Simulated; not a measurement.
The relaxed structure here is a generated cell of SnSe: the first start was made by placing the elements on the sites of a structure type, and the end was not matched to a known phase here, so it may be hypothetical. Known forms of SnSe include space group No. 62.

A relaxed structure of SnSe. Space group P6/mmm (No. 191). Level of theory: PBE (plane waves to 420 eV, PAW, scalar-relativistic).

```cif
data_Se3Sn3
_chemical_formula_sum 'Se3 Sn3'
_space_group_name_H-M_alt 'P 1'
_space_group_IT_number 1
_cell_length_a 7.36701
_cell_length_b 7.36701
_cell_length_c 3.84873
_cell_angle_alpha 90.000
_cell_angle_beta 90.000
_cell_angle_gamma 120.000
loop_
_space_group_symop_operation_xyz
  'x, y, z'
loop_
_atom_site_label
_atom_site_type_symbol
_atom_site_fract_x
_atom_site_fract_y
_atom_site_fract_z
_atom_site_occupancy
Se1 Se 0.50000 0.00000 0.00000 1
Se2 Se 0.50000 0.50000 0.00000 1
Se3 Se 0.00000 0.50000 0.00000 1
Sn1 Sn 0.00000 0.00000 0.00000 1
Sn2 Sn 0.33333 0.66667 0.50000 1
Sn3 Sn 0.66667 0.33333 0.50000 1
```

| Item | Result |
|---|---|
| Volume per atom | 30.15 Å³ |
| Density | 5.44 g/cm³ |
| Band gap | zero (metallic) |
| Density of states at the Fermi level | about 0.57 states/eV/atom (0.05 eV Fermi–Dirac broadening, 8×8×12 k-mesh) |
| Shortest distances | Se–Sn 2.87 Å |
| k-mesh | 8×8×12 |

Band energies at high-symmetry points (eV from the Fermi level; labels of this space group; no spin-orbit coupling), from −5 eV up to 3.6 eV:

| point | energies |
|---|---|
| Γ | -4.68 -4.56 -4.56 -2.98 -1.92 -1.92 -1.31 -1.31 -1.11 1.15 1.15 1.22 1.78 1.78 1.86 3.15 |
| M | -3.55 -3.29 -2.80 -2.58 -2.08 -1.64 -1.38 -1.32 -0.35 -0.11 1.29 1.87 2.98 3.37 3.38 |
| K | -3.17 -2.87 -2.87 -2.63 -2.35 -2.35 -1.32 -0.73 -0.73 0.39 0.39 1.93 3.02 |
| A | -4.72 -4.72 -3.34 -3.34 -1.46 -1.07 -1.07 -0.73 0.31 0.31 0.99 1.56 2.52 2.52 |
| L | -4.76 -3.73 -3.15 -2.48 -2.13 -1.90 -1.49 -1.42 -0.86 0.69 0.99 2.11 2.92 3.28 3.48 |
| H | -4.82 -4.44 -4.44 -2.30 -2.30 -1.95 -1.95 -1.86 -1.65 -1.54 1.26 1.26 1.28 3.21 3.21 3.56 |

No spin polarisation in the result.

The run could not lose the symmetry of its start: the end is stationary, and may be a saddle point rather than a minimum.

All atoms sit on sites fixed by symmetry, so only the cell could relax.
